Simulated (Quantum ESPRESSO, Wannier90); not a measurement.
# NbN (P-6m2): Wannier90 run

Materials Project entry mp-2634; symmetrised, unrelaxed at this level. COD (Crystallography Open Database) has the formula in 4 space groups, this one among them (matched by group alone). Level: LDA, no spin polarisation, no spin-orbit coupling; pw.x of Quantum ESPRESSO at 68 Ry with PseudoDojo potentials, 12×12×10 k-points, Wannier90. Density: 12×12×10 mesh, cold smearing 0.01 Ry.

Input w.win:

```
num_bands = 17
num_wann = 8
exclude_bands = 1-5
num_iter = 0
conv_tol = 1.0e-6
conv_window = 4
dis_num_iter = 1000
dis_conv_tol = 1.0e-6
dis_froz_max = 19.90
write_hr = true
write_u_matrices = true
begin projections
Nb: d
N: p
end projections
begin unit_cell_cart
ang
    2.9720500860    0.0000000000    0.0000000000
   -1.4860250430    2.5738708758    0.0000000000
    0.0000000000    0.0000000000    2.8996700000
end unit_cell_cart
begin atoms_frac
Nb  -0.3333333333  0.3333333333  0.5000000000
N    0.3333333333 -0.3333333333  0.0000000000
end atoms_frac
mp_grid = 12 12 10
begin kpoints
0.0000000000 0.0000000000 0.0000000000
0.0000000000 0.0000000000 0.1000000000
0.0000000000 0.0000000000 0.2000000000
... (1437 more lines: the 12x12x10 mesh through Gamma)
end kpoints
```

On the energy scale of pw.x, whose zero is arbitrary, the Fermi level lies at 18.40 eV. Lines of w_hr.dat (R1 R2 R3 m n Re Im, eV) for R = 0 and one of the shortest lattice vectors, rounded to 0.01 eV, lines under 0.02 eV left out; orbitals in order: Nb1 dz2, Nb1 dxz, Nb1 dyz, Nb1 dx2-y2, Nb1 dxy, N2 pz, N2 px, N2 py.

```
    0    0    0    1    1    18.98     0.00
    0    0    0    6    1     0.10     0.00
    0    0    0    7    1    -0.10     0.00
    0    0    0    8    1     0.06     0.00
    0    0    0    2    2    20.72     0.00
    0    0    0    6    2     0.03     0.00
    0    0    0    7    2    -0.04     0.00
    0    0    0    3    3    20.72     0.00
    0    0    0    8    3    -0.02     0.00
    0    0    0    4    4    19.33     0.00
    0    0    0    6    4    -0.10     0.00
    0    0    0    7    4     0.05     0.00
    0    0    0    8    4    -0.07     0.00
    0    0    0    5    5    19.33     0.00
    0    0    0    6    5     0.18     0.00
    0    0    0    7    5    -0.13     0.00
    0    0    0    8    5     0.05     0.00
    0    0    0    1    6     0.10     0.00
    0    0    0    2    6     0.03     0.00
    0    0    0    4    6    -0.10     0.00
    0    0    0    5    6     0.18     0.00
    0    0    0    6    6    15.51     0.00
    0    0    0    1    7    -0.10     0.00
    0    0    0    2    7    -0.04     0.00
    0    0    0    4    7     0.05     0.00
    0    0    0    5    7    -0.13     0.00
    0    0    0    7    7    15.77     0.00
    0    0    0    1    8     0.06     0.00
    0    0    0    3    8    -0.02     0.00
    0    0    0    4    8    -0.07     0.00
    0    0    0    5    8     0.05     0.00
    0    0    0    8    8    15.77     0.00
    0    0   -1    1    1    -1.18     0.00
    0    0   -1    6    1    -0.10     0.00
    0    0   -1    7    1    -0.10     0.00
    0    0   -1    8    1     0.06     0.00
    0    0   -1    5    2     0.24     0.00
    0    0   -1    6    2     0.03     0.00
    0    0   -1    7    2     0.04     0.00
    0    0   -1    4    3     0.24     0.00
    0    0   -1    8    3     0.02     0.00
    0    0   -1    3    4    -0.24     0.00
    0    0   -1    4    4     0.06     0.00
    0    0   -1    6    4     0.10     0.00
    0    0   -1    7    4     0.05     0.00
    0    0   -1    8    4    -0.07     0.00
    0    0   -1    2    5    -0.24     0.00
    0    0   -1    5    5     0.06     0.00
    0    0   -1    6    5    -0.18     0.00
    0    0   -1    7    5    -0.13     0.00
    0    0   -1    8    5     0.05     0.00
    0    0   -1    2    6    -0.03     0.00
    0    0   -1    6    6     0.66     0.00
    0    0   -1    7    7    -0.26     0.00
    0    0   -1    8    8    -0.26     0.00
```
